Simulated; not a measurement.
## Sr3NbN3: ⁹³Nb NMR of the central transition

Cell: a computed structure from the Materials Project (it need not be an observed phase).

```cif
data_Sr3NbN3
_symmetry_space_group_name_H-M 'P6_3/m'
_symmetry_Int_Tables_number 176
_cell_length_a 7.9672
_cell_length_b 7.9672
_cell_length_c 5.5077
_cell_angle_alpha 90.000
_cell_angle_beta 90.000
_cell_angle_gamma 120.000
loop_
_atom_site_label
_atom_site_type_symbol
_atom_site_symmetry_multiplicity
_atom_site_Wyckoff_symbol
_atom_site_fract_x
_atom_site_fract_y
_atom_site_fract_z
Sr Sr 6 h 0.8822 0.6435 0.2500
Nb Nb 2 c 0.6667 0.3333 0.7500
N N 6 h 0.8645 0.6093 0.7500
```

One atom of each set is listed.

Method: Kohn–Sham DFT, PBE, plane waves and PAW, scalar-relativistic, collinear spin, 420 eV cutoff, Γ-centred 4×4×5 k-points, Fermi–Dirac smearing 0.02 eV. Start moments as typed (μB): 2 on each Nb, none on the rest.

⁹³Nb has I = 9/2 and Q = -320.0 mb (Pyykkö 2018); at 21.1 T its Larmor frequency is ν₀ = 220.5 MHz (from the bare nuclear moment; shielding lowers the observed one by a per cent or two). Only the quadrupole interaction is simulated: positions count from each site's isotropic chemical shift, and shift anisotropy, dipolar and J coupling are left out.

Problem. Give C_Q, η, the quadrupolar product P_Q = |C_Q|(1 + η²/3)^½, the second-order isotropic shift and the breadth of the pattern (static powder) for each Nb site.

Solution. 

```tsv
site	first shell	C_Q (MHz)	η	P_Q (MHz)	δ_QIS (ppm)	breadth (kHz)
Nb	3 N at 1.96 Å	-207	0.00	207	-1222	1404
```

δ_QIS = −(ν_Q²/30ν₀²)[I(I+1) − 3/4](1 + η²/3) × 10⁶ ppm with ν_Q = 3|C_Q|/[2I(2I−1)]; it falls as 1/B₀² in ppm, and the breadth as 1/B₀ in kHz.

An axis of threefold or higher order runs through Nb, so V_zz lies along it and η is zero.

The largest force is 0.4 eV/Å, so the atoms aren't at the calculated equilibrium and relaxing them would move these values. Without spin–orbit coupling (the program notes it for Nb) the gradients can shift by some per cent, and by up to a factor of two, as the program warns. The start moments die out, and the run ends without spin.

Hardware: 1 thread of Arm Neoverse V2 (aarch64; 28 cores open to the job, memory cap 3.0 GiB, no GPU), a shared host with a load of 0.9 a core. Wall time 67 s, CPU time 67 s, peak memory 0.86 GiB.
